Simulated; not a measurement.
LaLuO₃:
```xyz
5
Lattice="4.1927 0.0000 0.0000 0.0000 4.1927 0.0000 0.0000 0.0000 4.1927" Properties=species:S:1:pos:R:3 pbc="T T T"
La     0.0000     0.0000     0.0000
Lu     2.0964     2.0964     2.0964
O      0.0000     2.0964     2.0964
O      2.0964     2.0964     0.0000
O      2.0964     0.0000     2.0964
```

Relaxed with PBEsol. Special points in fractions of this cell's reciprocal vectors: Γ (0.000, 0.000, 0.000); X (0.000, 0.500, 0.000); M (0.500, 0.500, 0.000); R (0.500, 0.500, 0.500).

**Question.** List the band energies nearest the valence-band maximum at these points for the unnamed program at the PBEsol with spin–orbit coupling level (PAW).

**Answer.** In eV from the valence-band maximum; about four levels below and three above (degenerate sets whole), none deeper than 8.9 eV; points with the same levels are listed once.

```
k                                below                above
-  -----------------------------------  -------------------
Γ    -0.09 -0.09 -0.09 -0.09 0.00 0.00  1.17 1.17 1.17 1.17
X              -0.27 -0.27 -0.12 -0.12  1.27 1.27 1.27 1.27
M              -0.80 -0.80 -0.43 -0.43  1.27 1.27 1.34 1.34
R  -1.01 -1.01 -1.01 -1.01 -1.00 -1.00  1.33 1.33 1.33 1.33
```

Space group Pm-3m (cubic perovskite). The cell is a constructed one: a structure type filled with these elements; neither database checked (COD, Materials Project) lists it. Whether it is the stable phase at ambient conditions was not checked. The PBEsol relaxation kept the symmetry of its start. At this level the phase is dynamically unstable (imaginary phonons).

Potentials: the later of the program's two PAW sets.
